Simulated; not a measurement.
## Zr₂Ti₄C₃: course of a relaxation

Theory: DFT PBEsol, scalar-relativistic, plane waves, PAW. Run with 420 eV cutoff, 8×8×8 k-mesh, Gaussian smearing of 0.10 eV, no spin polarisation.

What was changed: 2 of 6 Ti sites taken by Zr, cell and atoms relaxed.

Command:

```bash
dft run input.yaml --threads 2 --pin off --max-ram 5120MiB --backend cpu --events-out ev --progress --plain --runs-dir out
```

Input:

```yaml
crystal:
  lattice:
    - [0.0, -1.8104266754, 4.9575470773]
    - [0.0, -5.4312800261, 0.0]
    - [4.7036264777, -2.7156400131, 0.0]
  atoms:
    - { symbol: Ti, position: [0.7365943576, 0.4211352141, 0.6666666667] }
    - { symbol: Ti, position: [0.7365943576, 0.0878018808, 0.3333333333] }
    - { symbol: Zr, position: [0.7365943576, 0.7544685475, 1.0] }
    - { symbol: Ti, position: [0.2634056424, 0.9121981192, 0.6666666667] }
    - { symbol: Zr, position: [0.2634056424, 0.5788647859, 0.3333333333] }
    - { symbol: Ti, position: [0.2634056424, 0.2455314525, 1.0] }
    - { symbol: C, position: [0.5, 0.1666666667, 0.6666666667] }
    - { symbol: C, position: [0.5, 0.8333333333, 0.3333333333] }
    - { symbol: C, position: [0.5, 0.5, 0.0] }
basis:
  ecutwfc: 420
kpoints:
  mp_grid: { grid: [8, 8, 8] }
hamiltonian:
  xc: pbesol
scf:
  occupations: { method: gaussian, width: 0.1 }
output:
  forces: true
  stress: true
  eigenvalues: true
relax:
  adjacent_minimum: "off"
  f_tol: 0.015
  max_steps: 60
  cell: { stress_tol: 0.15 }
```

F is the free energy. 

Steps:

| step | F − F(1) (eV) | largest force component (eV/Å) | V (Å³/atom) | P (GPa) |
| --- | --- | --- | --- | --- |
| 1 | 0.0000 | 2.037 | 14.072 | 2.44 |
| 2 | -0.2261 | 0.773 | 14.525 | -3.26 |
| 3 | -0.3701 | 0.365 | 13.939 | 1.53 |
| 4 | -0.3953 | 0.138 | 14.119 | 0.35 |
| 5 | -0.4046 | 0.029 | 14.172 | -0.04 |
| 6 | -0.4048 | 0.004 | 14.172 | 0.00 |
| 7 | -0.4056 | 0.004 | 14.172 | 0.01 |

Relaxed structure:

```yaml
crystal:
  lattice:
    - [0.02071, -1.82213, 4.98339]
    - [-0.00945, -5.44531, 0.00769]
    - [4.69806, -2.71447, 0.02649]
  atoms:
    - { symbol: Ti, position: [0.72481, 0.41828, 0.67128] }
    - { symbol: Ti, position: [0.72397, 0.10422, 0.32815] }
    - { symbol: Zr, position: [0.75604, 0.74268, 0.99200] }
    - { symbol: Ti, position: [0.27519, 0.91505, 0.66205] }
    - { symbol: Zr, position: [0.24396, 0.59066, 0.34133] }
    - { symbol: Ti, position: [0.27603, 0.22911, 0.00518] }
    - { symbol: C, position: [0.50000, 0.16667, 0.66667] }
    - { symbol: C, position: [0.50895, 0.83671, 0.33912] }
    - { symbol: C, position: [0.49105, 0.49662, 0.99422] }
```

The structure is triclinic, space group P-1 (No. 2). The conventional cell has a = 5.306 Å, b = 5.426 Å, c = 5.442 Å, α = 119.86°, β = 99.54°, γ = 100.36°. Around Ti (site symmetry 1) lie 3 C at 2.10 to 2.14 Å. Ti (site symmetry 1) is surrounded by 3 C at 2.11 to 2.12 Å. Around Zr (site symmetry 1) lie 3 C at 2.22 to 2.27 Å. Around C (site symmetry -1) lie 4 Ti at 2.11 Å and 2 Zr at 2.22 Å. C (site symmetry 1) has 4 Ti at 2.10 to 2.14 Å and 2 Zr at 2.25 to 2.27 Å as nearest neighbours.

The run converged. Time: 5.4 min on 2 threads of Intel(R) Xeon(R) Platinum 8488C (Sapphire Rapids), with other jobs on the host, peak memory 1.4 GiB.